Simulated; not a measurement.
AgI (zinc blende, F-43m) under volume change, plane-wave PAW LDA, scaled uniformly.

```
V (Å³/atom)  E − E(relaxed) (meV/atom)  P (GPa)  gap on the k-mesh (eV)
-----------  -------------------------  -------  ----------------------
29.099                            40.7     5.01                    1.07
30.059                            16.9     3.01                    1.07
31.018                             4.0     1.36                    1.06
31.977                             0.0     0.00                    1.06
32.936                             3.5    -1.13                    1.06
33.896                            13.1    -2.06                    1.06
34.855                            27.9    -2.83                    1.06
```

Problem. What does a third-order Birch–Murnaghan fit give for V₀, B₀ and B′?

Solution. V₀ = 31.98 Å³/atom, B₀ = 41.3 GPa, B′ = 5.3.

The LDA relaxation kept the symmetry of its start. The run is not spin-polarised. Spin–orbit coupling is left out wherever it is not named.

Potentials: the earlier of the program's two PAW sets. The files were generated under PBE; for other functionals the program regenerates the frozen cores, and for LDA and PBEsol the local potential too.
